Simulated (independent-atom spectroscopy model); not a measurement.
## Simulated characterisation of MgV₃CrS₈

Density 3.302 g/cm³ (from a DFT-relaxed cell); formula mass 486 g/mol; mass fractions Mg 5.0 %, V 31.5 %, Cr 10.7 %, S 52.8 %.

**Photoelectron survey.** Peak areas are calculated for a homogeneous solid (computed cross sections, dipole angular factors, TPP-2M paths, tabulated binding energies of the elements, no chemical shifts). The TPP-2M gap parameter is set to 0, which shortens the paths if the solid is an insulator. At this photon energy non-dipole terms are ignored and TPP-2M is extrapolated. Listed are full shells bound by more than 14 eV, with kinetic energy above 150 eV and area above 1 % of the strongest (a doublet is listed only if both partners pass the cuts on binding and kinetic energy, and then whole if its stronger partner passes 1 %); Auger lines and the 2s levels of N, O and F are left out, and shallow levels are bands in real solids.

Conditions: photon energy 2984.3 eV, 45° between source and analyser.

```csv
binding energy (eV),assignment,relative intensity
37.2,V 3p,4.6
42.2,Cr 3p,1.9
66.3,V 3s,3.7
74.1,Cr 3s,1.4
162.5,S 2p3/2,10.4
163.6,S 2p1/2,5.4
230.9,S 2s,21.9
512.1,V 2p3/2,22.7
519.8,V 2p1/2,11.8
574.1,Cr 2p3/2,9.1
583.8,Cr 2p1/2,4.8
626.7,V 2s,22.0
696.0,Cr 2s,8.1
1303.0,Mg 1s,11.8
2472.0,S 1s,100.0
```

**X-ray optical constants.** With n = 1 − δ + iβ, δ and β are computed by summing Henke factors over the formula unit; they are rough near edges. The attenuation length counts photoabsorption alone, and no critical angle is given where β exceeds 0.3 δ.

| hν (eV) | δ | β | attenuation length (μm) | critical angle (°) |
| --- | --- | --- | --- | --- |
| 65.1 | 5.047e-02 | 2.691e-02 | 0.0563 | – |
| 91.84 | 2.682e-02 | 1.218e-02 | 0.0882 | – |
| 499 | 1.693e-03 | 6.098e-04 | 0.324 | – |
| 929.7 | 7.191e-04 | 1.762e-04 | 0.602 | 2.17 |
| 967 | 6.671e-04 | 1.534e-04 | 0.665 | 2.09 |
| 1486.7 | 2.836e-04 | 3.764e-05 | 1.76 | 1.36 |
| 2293.2 | 1.130e-04 | 7.742e-06 | 5.56 | 0.861 |
| 6403.8 | 1.595e-05 | 1.375e-06 | 11.2 | 0.324 |
| 14300 | 3.256e-06 | 6.610e-08 | 104 | 0.146 |

The total electron density is 0.954 per Å³.
